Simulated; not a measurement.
An input:

Input:
```yaml
crystal:
  lattice:
    - [-4.9168040378, 4.9168040378, 1.7247139496]
    - [4.9168040378, -4.9168040378, 1.7247139496]
    - [4.9168040378, 4.9168040378, -1.7247139496]
  atoms:
    - { symbol: Ta, position: [0.6311132272, 0.3054397457, 0.9365529729] }
    - { symbol: Ta, position: [0.3688867728, 0.6945602543, 0.0634470271] }
    - { symbol: Ta, position: [0.3054397457, 0.3688867728, 0.6743265186] }
    - { symbol: Ta, position: [0.6945602543, 0.6311132272, 0.3256734814] }
    - { symbol: Ta, position: [0.0, 0.0, 0.0] }
    - { symbol: As, position: [0.7174228887, 0.0527387177, 0.7701616064] }
    - { symbol: As, position: [0.2825771113, 0.9472612823, 0.2298383935] }
    - { symbol: As, position: [0.0527387177, 0.2825771113, 0.335315829] }
    - { symbol: As, position: [0.9472612823, 0.7174228887, 0.664684171] }
kpoints:
  mp_grid: { grid: [13, 13, 13] }
hamiltonian:
  xc: r2scan
  pseudopotentials: { paw: { folder: ./paw }, kind: paw }
scf:
  occupations: { method: gaussian, width: 0.05 }
relax:
  f_tol: 0.01
  max_steps: 60
  cell: { stress_tol: 0.015 }
output: { eigenvalues: true }
```

Problem. How many symmetry operations and irreducible k-points will the run report?

Solution. 8 operations, 301 of 2197 k-points.

Problem. With a cutoff of 500 eV, how many plane waves at Γ?

Solution. 4207.

It took very roughly 23 core-minutes on shared server cores.

Space group I4/m. The first step of the workflow began from a Materials Project structure, measured or hypothetical; the Crystallography Open Database files this formula in space group No. 87, but the cells were not matched. Whether it is the stable phase at ambient conditions was not checked. Symmetry was held in the r²SCAN relaxation; its stability against distortions is not shown here. The run is not spin-polarised. Scalar-relativistic: spin–orbit coupling is off unless named, which matters more the heavier the elements.

Potentials: the earlier of the program's two PAW sets. The files were generated under PBE; for other functionals the program regenerates the frozen cores, and for LDA and PBEsol the local potential too.

The program is a plane-wave DFT code.
